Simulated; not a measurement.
CsVI3:
```xyz
10
Lattice="8.2405 0.0000 0.0000 -4.1203 7.1365 0.0000 0.0000 0.0000 6.8153" Properties=species:S:1:pos:R:3 pbc="T T T"
Cs     4.1203     2.3788     5.1115
Cs     0.0000     4.7577     1.7038
V      0.0000     0.0000     3.4076
V      0.0000     0.0000     0.0000
I      2.1316     5.9884     5.1115
I      1.9886     1.1481     1.7038
I      4.1203     4.8402     1.7038
I      0.0000     2.2963     5.1115
I     -2.1316     5.9884     5.1115
I      6.2519     1.1481     1.7038
```
The run is spin-polarised; directions of the spins, atom by atom: 0 0 ↑ ↓ 0 0 0 0 0 0.

Relaxed with r²SCAN. Special points in fractions of this cell's reciprocal vectors: Γ (0.000, 0.000, 0.000); M (0.500, 0.000, 0.000); K (0.333, 0.333, 0.000); A (0.000, 0.000, 0.500); L (0.500, 0.000, 0.500); H (0.333, 0.333, 0.500).

Problem. List the band energies nearest the valence-band maximum at these points for r²SCAN (plane waves, PAW).

Solution. In eV from the valence-band maximum; about four levels below and three above (degenerate sets whole), none deeper than 8.9 eV; points with the same levels are listed once.

```csv
k,below,above
Γ ↑,-1.06 -0.46 -0.16 -0.16,2.28 2.28 3.24
M ↑,-1.31 -0.38 -0.15 -0.05,2.20 2.37 3.26
K ↑,-1.30 -0.36 -0.09 -0.09,2.29 2.29 3.48 3.48
A ↑,-1.45 -1.45 -0.21 -0.21 -0.17,2.54 2.54 3.05
L ↑,-1.47 -0.23 -0.10 -0.01,2.19 2.51 3.15
H ↑,-1.63 -1.63 -0.15 -0.15 0.00,2.31 2.31 3.27 3.27
```

Space group P6_3/mmc. The first step of the workflow began from a Materials Project structure, measured or hypothetical; the Crystallography Open Database files this formula in space group No. 194, but the cells were not matched. Whether it is the stable phase at ambient conditions was not checked. Symmetry was held in the r²SCAN relaxation, as lowered by the spin order; its stability against distortions is not shown here. Magnetic state: antiferromagnetic, chosen from 4 collinear starts compared on coarse meshes (ties went to the first, and starts can fall back to one state), not a proven ground state. Other orbital occupations within this spin state were not tried. No Hubbard U is applied. Point labels and valley counts follow the cell and symmetry of the run, lower than the named group. Spin–orbit coupling is left out wherever it is not named.

Potentials: the later of the program's two PAW sets.
